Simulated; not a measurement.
CdTe (wurtzite)

```yaml
crystal:
  lattice:
    - [4.63154, 0.00000, 0.00000]
    - [-2.31577, 4.01103, 0.00000]
    - [0.00000, 0.00000, 7.59565]
  atoms:
    - { symbol: Cd, position: [0.33333, 0.66667, 0.00028] }
    - { symbol: Cd, position: [0.66667, 0.33333, 0.50028] }
    - { symbol: Te, position: [0.33333, 0.66667, 0.37472] }
    - { symbol: Te, position: [0.66667, 0.33333, 0.87472] }
```

The slice is a (1 -1 0 0) plane (indices of the conventional cell) through the point (0.667, 0.333, 0.875) (fractional), spanned by u = [110] and v = [001] in vectors of this cell: u (4.63 Å) and v (7.60 Å, at 90° to u). It covers one period; positions are fractions (u, v).

Level of theory: r2SCAN (plane waves to 500 eV, PAW, scalar-relativistic). k mesh 8×8×5. These are valence fields of a PAW run, semicore shells included where kept as valence: close to a nucleus they are smooth pseudo fields. CdTe was relaxed with its symmetry unable to fall. Spin-orbit coupling is left out, though Te is heavy. This structure of CdTe comes from the Materials Project and wasn't matched to a measured cell, so whether it has been observed is unchecked; the measured ambient cells at hand have space group No. 216.

Three fields on this plane, each scaled to ten steps between its own extremes (0 low, 9 high; the total valence density on a logarithmic scale, the potential cut 8 eV below its top; x marks points blanked near nuclei; v = 0 in the bottom row):

Map A
```
|xxxx9754334579xxx|
|xxxx8643223468xxx|
|xxx975421124579xx|
|99876431001346789|
|88765320000235678|
|88764310000134678|
|xx87532100123578x|
|xxx964322223469xx|
|xxxx7543333457xxx|
|xxxx8655555568xxx|
|xxxx8666666668xxx|
|xxxx8666666668xxx|
|xxx976677776679xx|
|xx87666777766678x|
|76655566776655566|
|44444556666554444|
|22223445555443222|
|00112334444332110|
|00011223333221100|
|11111223333221111|
|32222223333222222|
|55443334444333445|
|77665445555445667|
|99876555555556789|
|xxx986655556689xx|
|xxxx8765555678xxx|
|xxxx9765555679xxx|
|xxxx9764444679xxx|
```

Map B
```
|xxxx6420000246xxx|
|xxxx5310000135xxx|
|xxx742100001247xx|
|99742100000012479|
|65431000000001345|
|32211000000001122|
|xx10000000000001x|
|xxx000000000000xx|
|xxxx0000000000xxx|
|xxxx1111111111xxx|
|xxxx1122222211xxx|
|xxxx1223333221xxx|
|xxx012334433210xx|
|xx11123344332111x|
|10001223333221000|
|00001122332211000|
|00000112222110000|
|00000001111000000|
|00000000000000000|
|00000000000000000|
|00000000000000000|
|21110000000000111|
|44321100000011234|
|77643110000113467|
|xxx753100001357xx|
|xxxx6321001236xxx|
|xxxx7421001247xxx|
|xxxx7421001247xxx|
```

Map C
```
|xxxx8973113798xxx|
|xxxx9962002699xxx|
|xxx898410014898xx|
|99998620000268999|
|88875310000135788|
|22332100000012332|
|xx22110000001122x|
|xxx221111111122xx|
|xxxx2223443222xxx|
|xxxx2235665322xxx|
|xxxx2258888522xxx|
|xxxx2379999732xxx|
|xxx225899998522xx|
|xx22369999996322x|
|22223689999863222|
|11113688998863111|
|00012467887642100|
|00001246666421000|
|00000123443210000|
|00000011221100000|
|22210011111100122|
|76642111111112466|
|99985311221135899|
|78998522222258998|
|xxx997322223799xx|
|xxxx9942112499xxx|
|xxxx9962112699xxx|
|xxxx8973113798xxx|
```

Task: Assign the maps to these fields: density of the highest valence band (whole band, smooth part); electron localisation function (ELF); valence electron density.

Result: A is the valence electron density; B is the density of the highest valence band (whole band, smooth part); C is the electron localisation function (ELF).
